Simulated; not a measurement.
An unnamed-code run. Input:

Unnamed-code input:
```yaml
crystal:
  lattice:
    - [0.0, 5.6161, 5.6161]
    - [5.6161, 0.0, 5.6161]
    - [5.6161, 5.6161, 0.0]
  atoms:
    - { symbol: Bi, position: [0.0, 0.0, 0.0] }
    - { symbol: Ag, position: [0.5, 0.5, 0.5] }
    - { symbol: Cs, position: [0.25, 0.25, 0.25] }
    - { symbol: Cs, position: [0.75, 0.75, 0.75] }
    - { symbol: Br, position: [0.25055, 0.74945, 0.25055] }
    - { symbol: Br, position: [0.25055, 0.74945, 0.74945] }
    - { symbol: Br, position: [0.74945, 0.25055, 0.74945] }
    - { symbol: Br, position: [0.74945, 0.25055, 0.25055] }
    - { symbol: Br, position: [0.25055, 0.25055, 0.74945] }
    - { symbol: Br, position: [0.74945, 0.74945, 0.25055] }
kpoints:
  mp_grid: { grid: [4, 4, 4] }
basis: { xc_grid: 2 }
hamiltonian:
  xc: pbesol
  pseudopotentials: { kind: paw }
scf:
  occupations: { method: gaussian, width: 0.05 }
relax:
  f_tol: 0.02
  max_steps: 150
  cell: {}
output: { eigenvalues: true }
```

Output (shortened):

```
Relaxation: its limit of steps is 150 (relax.max_steps)
Pseudopotentials: kind: paw
Pseudopotential: Bi, paw, valence charge 15
Pseudopotential: Ag, paw, valence charge 19
Pseudopotential: Cs, paw, valence charge 9
Pseudopotential: Br, paw, valence charge 7
Functional definition: PBEsol
Crystal: 10 atoms, lattice volume = 354.270 Å³
Basis set: ecut = 420 eV, 6879 PW (Γ), exchange–correlation on 108×108×108 points (8 copies of the dense FFT grid, shifted against one another)
Bands: 57, of which v1, the nominal top of the filled ones, is band 47 counted from 1 (46 counted from 0)
Symmetry: 48 space group operations
Space group: Fm-3m (ITA 225), of the structure as read, at distance tolerance 7.1e-5 Å
k-points: 8 of 64
PAW frozen core: Bi, regenerated for the run's functional, and the local potential with it
PAW frozen core: Ag, regenerated for the run's functional, and the local potential with it
PAW frozen core: Cs, regenerated for the run's functional, and the local potential with it
PAW frozen core: Br, regenerated for the run's functional, and the local potential with it
Initial wavefunctions: pseudopotential atomic-orbital guess
Eigensolver: davidson
Functional: x = pbesol(κ = 0.804, μ = 0.12345679012345678), c = pbesol(β = 0.046)
all-band conjugate gradients solve this SCF's bands
SCF 1 converged in 7 iterations: F = -47365.874763 eV  dr2 = 4.47e-8
relax step   1: F+E_penalty+E_count = -47365.87476308 eV  Δ(F+E_penalty+E_count) = +0.000e0 eV  max|allowed force component| = 3.019e-1 eV/Å  Δτ_max = 0.0000 Å  P = -0.023 GPa  Ω = 354.270 Å³  (7 SCF iters, dr2 threshold 1.00e-7 eV, accepted)
density extrapolation: transplant  |δρ|_rms = 1.486e-2 e/Å³  SAD shift = 1.524e-2 e/Å³
Crystal: 10 atoms, lattice volume = 354.146 Å³
Initial density: handed on by an earlier stage of this run
Initial wavefunctions: those handed on with the density
SCF 2 converged in 6 iterations: F = -47365.904953 eV  dr2 = 1.21e-7
relax step   2: F+E_penalty+E_count = -47365.90495291 eV  Δ(F+E_penalty+E_count) = -3.019e-2 eV  max|allowed force component| = 5.147e-2 eV/Å  Δτ_max = 0.0405 Å  P = -0.338 GPa  Ω = 354.146 Å³  energy of the carried Pulay correction = +1.064e-5 eV  (6 SCF …
density extrapolation: transplant  |δρ|_rms = 1.488e-2 e/Å³  SAD shift = 4.068e-3 e/Å³
Crystal: 10 atoms, lattice volume = 351.534 Å³
Basis set: ecut = 420 eV, 6855 PW (Γ), exchange–correlation on 108×108×108 points (8 copies of the dense FFT grid, shifted against one another)
SCF 3 converged in 5 iterations: F = -47365.909437 eV  dr2 = 1.41e-7
relax step   3: F+E_penalty+E_count = -47365.90943744 eV  Δ(F+E_penalty+E_count) = -4.485e-3 eV  max|allowed force component| = 4.582e-3 eV/Å  Δτ_max = 0.0033 Å  P = -0.113 GPa  Ω = 351.534 Å³  energy of the carried Pulay correction = +2.354e-4 eV  (5 SCF …
density extrapolation: transplant  |δρ|_rms = 1.489e-2 e/Å³  SAD shift = 2.239e-3 e/Å³
Crystal: 10 atoms, lattice volume = 350.046 Å³
SCF 4 converged in 6 iterations: F = -47365.910076 eV  dr2 = 1.15e-9
relax step   4: F+E_penalty+E_count = -47365.91007634 eV  Δ(F+E_penalty+E_count) = -6.389e-4 eV  max|allowed force component| = 3.267e-4 eV/Å  Δτ_max = 0.0006 Å  P = +0.002 GPa  Ω = 350.046 Å³  energy of the carried Pulay correction = +3.642e-4 eV  (6 SCF …
Crystal: 10 atoms, lattice volume = 350.046 Å³
Initial wavefunctions: pseudopotential atomic-orbital guess (no wavefunctions were taken with the density)
SCF 5 converged in 5 iterations: F = -47365.909701 eV  dr2 = 3.13e-11
relax step   5: F+E_penalty+E_count = -47365.90970147 eV  Δ(F+E_penalty+E_count) = +3.749e-4 eV  max|allowed force component| = 3.435e-4 eV/Å  Δτ_max = 0.0000 Å  P = +0.003 GPa  Ω = 350.046 Å³  stress off target by 2.78e-3 GPa  SCF on the basis re-selected at …
SCF converged after 5 iterations
Stability not checked: this state was not tested for a lower state beside it, because too few of the mixer's solves of this state at the end of the SCF gave a …
Free energy (F): -47365.909701 eV
Harris-Foulkes:  -47365.909701 eV  (|F-HF|=2.18e-11)
Internal energy: -47365.909701 eV  (E = F + TS)
E sigma→0 (E₀):  -47365.909701 eV
Fermi energy:    5.030788 eV
--- Per-component energies (eV) ---
  E_band       = -799.731036
  E_kinetic    = 1914.296503
  E_local      = -8303.442973  (includes V_loc(G=0)·N_el)
  E_nonlocal   = 1136.277034
  E_hartree    = 3261.317867
  E_xc         = -2248.572385
  E_vxc        = -1253.660123  (∫ρ·V_xc dr)
  E_paw        = -37530.616610  (= ΣΔE_a)
  E_vpaw       = -815.836843  (= ΣTr[D̂ρ^β])
  E_aug_tail   = -0.000160  (compensation charges beyond the density's cutoff)
  E_ewald      = -5596.423411
  E_core_change = 1.254433  (= ΣΔE_core)
  E_smearing   =  0.000000  (= −TS)
  E_closure    =  0.000000  (closes the sum)
  Σ components = -47365.909701   (vs F -47365.909701, Δ=0.00e0)
--- Forces (eV/Å), atoms counted from 1 ---
  atom   1  Bi     0.00000000     0.00000000     0.00000000
  atom   2  Ag     0.00000000     0.00000000     0.00000000
  atom   3  Cs     0.00000000     0.00000000     0.00000000
  atom   4  Cs     0.00000000     0.00000000     0.00000000
  atom   5  Br     0.00000000     0.00034349     0.00000000
  atom   6  Br    -0.00034349     0.00000000     0.00000000
  atom   7  Br     0.00000000    -0.00034349     0.00000000
  atom   8  Br     0.00034349     0.00000000     0.00000000
  atom   9  Br     0.00000000     0.00000000     0.00034349
  atom  10  Br     0.00000000     0.00000000    -0.00034349
  max |Σ_I F_I| component: 2.78e-17 eV/Å
--- Stress (GPa, compression-positive) ---
        0.002784       0.000000       0.000000
        0.000000       0.002784       0.000000
        0.000000       0.000000       0.002784
  P = ⅓ Tr σ = 0.0028 GPa (0.028 kbar)
  The stress holds the Pulay correction. Without it, at fixed plane waves, as pw.x and ABINIT print it: P = -0.0110 GPa
  The stress includes an estimate of the error left by incomplete SCF convergence (largest component  0.0000 GPa; it does not cover the PAW one-centre terms).
--- Band table (eV; the first three rows and the last of 8) ---
  k-point 0: bands = ["-85.9060", "-49.4516", "-49.4516", "-49.4516", "-18.6236", "-18.6236", "-18.5833", "-18.5833", "-18.5833", "-16.2982", "-16.2911", "-10.4363", "-9.7980", "-9.7980", "-9.7980", "-9.5940", "-9.5940", "-6.0830", "-3.1946", "-3.1946", …
  k-point 1: bands = ["-85.9060", "-49.4516", "-49.4516", "-49.4516", "-18.6236", "-18.6236", "-18.5833", "-18.5833", "-18.5833", "-16.2970", "-16.2919", "-10.3830", "-9.8838", "-9.7784", "-9.7784", "-9.6167", "-9.6167", "-6.0143", "-3.1722", "-3.1722", …
  k-point 2: bands = ["-85.9060", "-49.4516", "-49.4516", "-49.4516", "-18.6236", "-18.6236", "-18.5833", "-18.5833", "-18.5833", "-16.2943", "-16.2943", "-10.3043", "-9.9940", "-9.7508", "-9.7508", "-9.6475", "-9.6475", "-5.9449", "-3.1356", "-3.1356", …
  k-point 7: bands = ["-85.9060", "-49.4516", "-49.4516", "-49.4516", "-18.6236", "-18.6236", "-18.5833", "-18.5833", "-18.5833", "-16.2941", "-16.2941", "-10.2816", "-9.9254", "-9.8050", "-9.8050", "-9.6730", "-9.6270", "-5.9299", "-3.1118", "-3.1118", …
  band table: 57 of 57 bands, residual norms ≤ 1.0e-3 eV
--- Relaxed structure (4 steps of the walk, 4 accepted, 1 SCFs on fresh bases) ---
  F+E_penalty+E_count = -47365.90970147 eV   max|allowed force component| = 3.435e-4 eV/Å   (the final SCF, on the basis selected at the relaxed cell)
to start a new deck from the relaxed geometry:
  cell:  # Å, volume = 350.0458 Å³
    - [0.0, 5.593688626094834, 5.593688626094834]
    - [5.593688626094834, 0.0, 5.593688626094834]
    - [5.593688626094834, 5.593688626094834, 0.0]
  atoms:
    - { symbol: Bi, position: [-2.4903773125590776e-19, -2.046356551405124e-19, 1.6602515417060538e-19] }
    - { symbol: Ag, position: [0.49999999999999994, 0.49999999999999994, 0.49999999999999994] }
    - { symbol: Cs, position: [0.24999999999999997, 0.24999999999999997, 0.24999999999999997] }
    - { symbol: Cs, position: [0.7500000000000001, 0.7500000000000001, 0.7500000000000001] }
    - { symbol: Br, position: [0.25391429071278926, 0.7460857092872105, 0.25391429071278926] }
    - { symbol: Br, position: [0.25391429071278915, 0.7460857092872106, 0.7460857092872107] }
    - { symbol: Br, position: [0.7460857092872106, 0.25391429071278915, 0.7460857092872107] }
    - { symbol: Br, position: [0.7460857092872105, 0.25391429071278926, 0.25391429071278926] }
    - { symbol: Br, position: [0.25391429071278926, 0.25391429071278926, 0.7460857092872105] }
    - { symbol: Br, position: [0.7460857092872106, 0.7460857092872106, 0.25391429071278915] }
```

The PBEsol relaxation kept the symmetry of its start. No spin polarisation was allowed. Spin–orbit coupling is left out wherever it is not named.

Potentials: the later of the program's two PAW sets.

The unnamed code is a plane-wave DFT program.
